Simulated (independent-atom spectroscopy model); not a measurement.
X-ray reflectivity of ZnO / W / InP / In₂O₃ / SrTiO₃

Simulated: specular X-ray reflectivity by Parratt recursion with Névot-Croce roughness and Henke factors; no beam divergence or background; θ is the grazing angle of incidence, not 2θ. Photon energy 6930.3 eV; layers from the top.

```
 layer  density (g/cm³)  thickness (nm)  roughness of its top (nm)
   ZnO             4.79            5.13                       0.31
     W             18.1            4.31                       0.38
   InP             4.72            8.01                       0.43
 In₂O₃             6.59             1.9                       0.63
SrTiO₃             5.12       substrate                       0.26
```

(θ (°), log₁₀ R): (0.100, -0.01), (0.150, -0.01), (0.200, -0.02), (0.250, -0.02), (0.300, -0.03), (0.350, -0.05), (0.400, -0.11), (0.450, -0.18), (0.500, -0.27), (0.550, -0.39), (0.600, -0.55), (0.650, -0.74), (0.700, -0.92), (0.750, -1.07), (0.800, -1.17), (0.850, -1.24), (0.900, -1.30), (0.950, -1.38), (1.000, -1.50), (1.050, -1.70), (1.100, -2.01), (1.150, -2.46), (1.200, -3.05), (1.250, -3.42), (1.300, -3.42), (1.350, -3.48), (1.400, -3.54), (1.450, -3.44), (1.500, -3.31), (1.550, -3.25), (1.600, -3.23), (1.650, -3.19), (1.700, -3.13), (1.750, -3.09), (1.800, -3.08), (1.850, -3.09), (1.900, -3.11), (1.950, -3.11), (2.000, -3.13), (2.050, -3.20)

The reflectivity stays below one half from 0.55° on. Away from its ends the grid shows 1 minimum deeper than 0.02 in log₁₀ R, and log₁₀ R is -3.2 at 2.05°.
